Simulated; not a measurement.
K$_{2}$BrCl: what symmetry allows forces and stress to be

```
K Br Cl
1.0
     2.30846    1.33279    8.00551
    -2.30846    1.33279    8.00551
     0.00000   -2.66558    8.00551
K Br Cl
2 1 1
Cartesian
  0.0000 0.0000 18.3000
  0.0000 0.0000 5.7165
  0.0000 0.0000 12.0083
  0.0000 0.0000 0.0000
```

These are results of DFT PBEsol, scalar-relativistic, plane waves, PAW, not measurements.

Settings: cutoff 420 eV, Γ-centred mesh 6×6×6 on the computed 4-atom cell, Gaussian smearing of 0.02 eV; no spin polarisation.

This distorted cell has space group R-3m, with 12 operations.

Q: Without a calculation: in which directions can each atom feel a force?

A: A force must be left unchanged by every operation that keeps its atom in place, so it lies in the space that those operations leave fixed. Atoms that the group maps onto each other feel forces of one size.
| atom | site symmetry | operations at the site | equivalent to atom | allowed force (Cartesian) |
| --- | --- | --- | --- | --- |
| K1 | 3m | 6 | 1 | along (0.00, 0.00, 1.00) |
| K2 | 3m | 6 | 1 | along (0.00, 0.00, 1.00) |
| Br3 | -3m | 12 | 3 | none |
| Cl4 | -3m | 12 | 4 | none |

That leaves 1 independent force component of 12. A relaxation in this cell that keeps the symmetry moves the atoms in these directions alone.

Q: And the stress tensor?

A: It must be invariant under the point group, which leaves 2 independent components: yz, xz, xy vanish; xx = yy.

Q: Do the computed values obey this?

A: Yes. Forces (eV/Å):
```
K1   0.000  0.000 -0.906
K2   0.000  0.000  0.906
Br3  0.000  0.000  0.000
Cl4  0.000  0.000  0.000
```

Stress (GPa, compression positive, xx yy zz yz xz xy): -0.19 -0.19 -1.83 0.00 0.00 0.00. The program imposes the same operations on density, forces and stress, so this confirms the analysis and is no independent test of the calculation.

Cost: the PBEsol single point behind this (4 atoms in its input) took 5.6 s (wall time) on one thread (processor not recorded). The program was a development build.
